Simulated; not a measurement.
BP (wurtzite, P6_3mc) at seven volumes, DFT-LDA with PAW potentials, shape and atoms relaxed at each. One row is withheld.

| V (Å³/atom) | P (GPa) |
|---|---|
| 10.302 | 19.81 |
| 10.641 | 12.23 |
| 10.981 | 5.67 |
| 11.321 | -0.01 |
| 11.660 | -4.94 |
| 12.000 | -9.20 |
| 12.340 | ? |

Fit the shown pressures and predict the withheld one.

P = (3/2)B₀(x^(7/2) − x^(5/2))[1 + (3/4)(B′ − 4)(x − 1)] with x = (V₀/V)^(2/3). Least squares on the six rows gives V₀ = 11.320 Å³/atom, B₀ = 176 GPa, B′ = 3.77. At V = 12.340, x = 0.9441 and P = -12.90 GPa. The run itself gave -12.89 GPa.

The workflow started from a Materials Project entry (that database holds measured and hypothetical structures alike); the Crystallography Open Database copy checked does not list it. It is not the phase usual at ambient conditions (space group No. 216). Symmetry was held in the LDA relaxation; phonons on a q-mesh show no instability.

Potentials: the earlier of the program's two PAW sets. The files were generated under PBE; for other functionals the program regenerates the frozen cores, and for LDA and PBEsol the local potential too.
